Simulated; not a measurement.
# AlCu and its competing phases

Computed with DFT PBE, scalar-relativistic, plane waves, PAW. Settings: cutoff 420 eV, Γ-centred meshes spaced at most about 0.3 Å⁻¹, and about 0.25 Å⁻¹ or finer for metals (2π included), Gaussian smearing. No spin polarisation.

Energies over the elements count from the elements' standard structures at the same level, with no fitted energy shifts.

All energies are static (0 K, no zero-point motion).

The competitors are the elements and 6 reference phases of this chemical system (from databases or known types: Al2Cu, Al3Cu, Al3Cu2, Al4Cu9, AlCu, AlCu3), relaxed at the same level; other known phases may be missing.

The candidate was reached from: Cu/Al ordered on a cell of Au.

```
CELL_PARAMETERS angstrom
1.39067 0.80290 4.11696
-1.39067 0.80290 4.11696
0.00000 -1.60581 4.11696
ATOMIC_POSITIONS crystal
Al 0.50000 0.50000 0.50000
Cu 0.00000 0.00000 0.00000
```

Question: Where does it stand against these competitors?

Answer: Not the lowest form: another structure of the same formula lies lower. Its formation energy is -0.116 eV/atom. The lowest competing phase at this composition is this:

```csv
phase,space group,source,share of atoms,ΔE_f (eV/atom)
AlCu,P-1 (No. 2),Materials Project,1.0000,-0.220
```

The candidate lies 104 meV/atom above this phase (103 meV/atom from unrounded values). The candidate matches no cell in the subsets of the Crystallography Open Database and the Materials Project at hand. It is metastable at best. Whether it is a true minimum wasn't tested by phonons. The Crystallography Open Database lists this formula in another space group (No. 12). It has the CuPt (L1_1) type.
